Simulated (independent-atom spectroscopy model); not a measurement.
Model calculation of the angle-resolved photoelectron peak ratio of a uniform film on a substrate, with effective attenuation lengths from TPP-2M inelastic mean free paths (nominal band gaps) corrected for elastic scattering by the single-scattering albedo, Dirac-Hartree-Slater cross sections, magic-angle geometry in the dipole approximation. Angles are from the surface normal. Film Pt (20.79 g/cm³) on SiC (3.21 g/cm³), photon energy 1253.6 eV, peaks Pt 4d5/2 (film) and C 1s (substrate).

Attenuation lengths: 0.861 nm for the film peak in the film, 0.881 nm for the substrate peak in the film and 1.93 nm in the substrate.

Q: The model is R = R∞·[1 − exp(−d/(L_f cos θ))]/exp(−d/(L_s cos θ)), with L_f and L_s the lengths of the film and substrate peaks in the film, and R∞ = 5.549 the ratio of the two bulk signals. How thick is the film?

```
emission angle (°)  film/substrate ratio
                 0                  5.01
                10                  5.11
                20                  5.45
                30                  6.10
                40                  7.28
                45                  8.20
                50                  9.49
                55                  11.4
```

A: d = 0.56 nm. At normal emission 1 − exp(−d/L_f) = 0.478 and exp(−d/L_s) = 0.530, which gives R ≈ 5.01.
